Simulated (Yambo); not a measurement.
Yambo run on CsPbCl3 (space group R32, No. 155). The wavefunctions are PBE (stringent potentials; Quantum ESPRESSO, PseudoDojo norm-conserving, 88 Ry, no spin-orbit coupling) ones on a 2×2×2 mesh (26 occupied bands); a = b = c = 5.619 Å, α = β = γ = 89.70°.

Yambo input:

```
rim_cut
HF_and_locXC
RandQpts= 1000000
RandGvec= 1 Ry
EXXRLvcs= 88 Ry
VXCRLvcs= 352 Ry
% QPkrange
 1 | 1 | 26 | 27 |
 2 | 2 | 26 | 27 |
 3 | 3 | 26 | 27 |
 4 | 4 | 26 | 27 |
%
```

k points by index: 1 = Γ, 2 = L, 3 = F, 4 = Z.

The o-*.hf file then holds:

```
#    K-point    Band    Eo [eV]    Ehf [eV]    Vxc [eV]    Vnlxc [eV]
#
    1    26    -2.404027    -6.811118    -14.02438    -18.43147
    1    27    3.457936    7.062437    -6.308100    -2.703599
    2    26    -1.608384    -4.963752    -15.13645    -18.49181
    2    27    3.082567    7.326285    -11.78416    -7.540446
    3    26    -0.791636    -3.590416    -15.36094    -18.15972
    3    27    2.610292    6.735295    -11.20014    -7.075134
    4    26    0.000000    -2.381628    -15.67459    -18.05622
    4    27    2.053606    6.042202    -10.36816    -6.379564
```
Exchange alone, without screening.

Geometry relaxed with PBEsol.

The structure is a Materials Project entry; no match was found in the copy of COD used, and its stability was not checked.
